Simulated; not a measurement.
CeO2:
```cif
data_Ce4O8
_chemical_formula_sum 'Ce4 O8'
_space_group_name_H-M_alt 'Fm-3m'
_space_group_IT_number 225
_space_group_name_Hall '-F 4 2 3'
_cell_length_a 5.35866
_cell_length_b 5.35866
_cell_length_c 5.35866
_cell_angle_alpha 90.000
_cell_angle_beta 90.000
_cell_angle_gamma 90.000
loop_
_atom_site_label
_atom_site_type_symbol
_atom_site_symmetry_multiplicity
_atom_site_Wyckoff_symbol
_atom_site_fract_x
_atom_site_fract_y
_atom_site_fract_z
_atom_site_occupancy
Ce1 Ce 4 a 0.00000 0.00000 0.00000 1
O1 O 8 c 0.25000 0.25000 0.25000 1
```
(The calculation used a cell of 3 atoms; values per cell refer to that cell.)

Relaxed with LDA.

Problem. Give the optical modes at the zone centre with their infrared and Raman activity from DFPT, plane-wave PAW LDA.

Solution. Transverse frequencies, without the LO–TO term; a row sums one degenerate level.

```json
[
 {"ω (cm⁻¹)": "293", "degeneracy": "3", "IR ((D/Å)²/amu)": "88.41", "Raman (Å⁴/amu)": "0", "activity": "IR", "symmetry": "T1u"},
 {"ω (cm⁻¹)": "447", "degeneracy": "3", "IR ((D/Å)²/amu)": "0.00", "Raman (Å⁴/amu)": "1200", "activity": "Raman", "symmetry": "T2g"}
]
```

Problem. How high does the top mode go among those that the LO–TO term moves?

Solution. 546 cm⁻¹ for q along x.

The LDA relaxation kept the symmetry of its start; phonons on a q-mesh show no instability. No spin polarisation was allowed. The 4f shell is in the valence. No Hubbard U is applied. Scalar-relativistic: spin–orbit coupling is off unless named, which matters more the heavier the elements.

Potentials: the later of the program's two PAW sets.
